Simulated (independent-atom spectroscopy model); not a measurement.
Li₄FeCu₃P₄O₁₆: electron backscattering and penetration

Material: Li₄FeCu₃P₄O₁₆, density 3.704 g/cm³ (from a DFT-relaxed cell). Monte Carlo simulation with 6000 electron tracks, free-atom Dirac elastic cross sections and the Joy-Luo stopping power; no straggling, secondaries or channelling.

Input settings:

```yaml
task: "sem"
elements: ["Li", "Fe", "Cu", "P", "O"]
counts: [4, 1, 3, 4, 16]
density: 3.704   # g/cm^3
beam_energy: [10, 15, 30]   # keV
tilt: 70   # deg
```

Beam tilt 70° from the normal.

```
beam (keV)  backscatter coefficient  mean exit energy / beam energy  depth holding 99 % of tracks (nm)  median deposition depth (nm)  radius holding 90 % of exits (nm)
        10                     0.49                            0.77                                610                           150                                430
        15                     0.50                            0.77                               1200                           310                                880
        30                     0.49                            0.78                               4100                          1100                               2900
```

Run: 1.1 s of CPU time on 1 thread of Intel(R) Xeon(R) Processor @ 2.60GHz (shared host), peak memory 0.87 GiB.
